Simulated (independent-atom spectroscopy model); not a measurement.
# X-ray reflectivity of TiSi₂ / InP

Simulated: specular X-ray reflectivity by Parratt recursion with Névot-Croce roughness and Henke factors; no beam divergence or background; θ is the grazing angle of incidence, not 2θ. Photon energy 6930.3 eV; layers from the top.

```csv
layer,density (g/cm³),thickness (nm),roughness of its top (nm)
TiSi₂,3.89,3.61,0.86
InP,4.81,substrate,0.52
```

(θ (°), log₁₀ R): (0.100, -0.02), (0.150, -0.03), (0.200, -0.05), (0.250, -0.08), (0.300, -0.13), (0.350, -0.41), (0.400, -1.00), (0.450, -1.41), (0.500, -1.74), (0.550, -2.02), (0.600, -2.28), (0.650, -2.52), (0.700, -2.73), (0.750, -2.94), (0.800, -3.12), (0.850, -3.29), (0.900, -3.44), (0.950, -3.57), (1.000, -3.69), (1.050, -3.79), (1.100, -3.89), (1.150, -3.98), (1.200, -4.07), (1.250, -4.16), (1.300, -4.25), (1.350, -4.34), (1.400, -4.44), (1.450, -4.55), (1.500, -4.66), (1.550, -4.78), (1.600, -4.90), (1.650, -5.04), (1.700, -5.18), (1.750, -5.34), (1.800, -5.51), (1.850, -5.69), (1.900, -5.89), (1.950, -6.11), (2.000, -6.35), (2.050, -6.63), (2.100, -6.96), (2.150, -7.36), (2.200, -7.86), (2.250, -8.33), (2.300, -8.18), (2.350, -7.89), (2.400, -7.70), (2.450, -7.59), (2.500, -7.53), (2.550, -7.51), (2.600, -7.52), (2.650, -7.55), (2.700, -7.59), (2.750, -7.66), (2.800, -7.73), (2.850, -7.81), (2.900, -7.91), (2.950, -8.01), (3.000, -8.12), (3.050, -8.24)

The reflectivity stays below one half from 0.35° on. Away from its ends the grid shows 1 minimum deeper than 0.02 in log₁₀ R, and log₁₀ R is -8.2 at 3.05°.
